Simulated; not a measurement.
Task: Zr₂Si in space group I4/mcm (No. 140; Zr on 8h, Si on 4a) is relaxed with plane-wave PAW r²SCAN. What lattice parameters of the conventional cell result?

Result: a = 6.631 Å, c = 5.295 Å.

Task: Give the free coordinates with the occupied sites.

Result: In one choice of origin and axes:

```
atom  site  symmetry       x       y       z
----  ----  --------  ------  ------  ------
Zr      8h      m.2m  0.1576  0.3424  0.0000
Si      4a       422  0.0000  0.0000  0.2500
```

Task: Is it a metal or does it have a gap at this level?

Result: No gap at this level.

The first step of the workflow began from a Materials Project structure, measured or hypothetical; the Crystallography Open Database files this formula in space group No. 140, but the cells were not matched. Its standing as an ambient phase is unchecked. The r²SCAN relaxation kept the symmetry of its start; its stability against distortions is not shown here. No spin polarisation was allowed. Spin–orbit coupling is left out wherever it is not named.

Potentials: the later of the program's two PAW sets.
